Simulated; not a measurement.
Input:

MgAl2C2:
```
MgAl2C2
1.0
    3.39095     0.00000     0.00000
   -1.69547     2.93665     0.00000
    0.00000     0.00000     5.82465
Mg Al C
1 2 2
Cartesian
  0.00000   0.00000   0.00000
  1.69547   0.97888   2.03883
  0.00000   1.95776   3.78582
  0.00000   1.95776   1.57331
  1.69547   0.97888   4.25134
```

This is the PBE-relaxed structure. x, y and z are the axes in which the lattice vectors are written.

Task: All from PBE in a plane-wave PAW code, unless another level is named. Predict the electron effective mass.

Result: 0.26, 0.36, 0.53 mₑ (principal values).

Task: Predict the formation energy from the elements (no fitted shifts).

Result: -0.059 eV/atom.

Task: Next, the conduction-band minimum?

Result: off the standard path, at k = (0.000, -0.469, 0.336).

Space group P-3m1. The first step of the workflow began from a Materials Project structure, measured or hypothetical; the Crystallography Open Database copy checked does not list it. Its standing as an ambient phase is unchecked. The cell was relaxed with PBE under the symmetry of its start; its stability against distortions is not shown here. The references are the lowest solids computed at this level, not always the standard phases.

Potentials: the later of the program's two PAW sets.

Edges and masses are those of Kohn–Sham bands, whose gap is no quasiparticle gap.
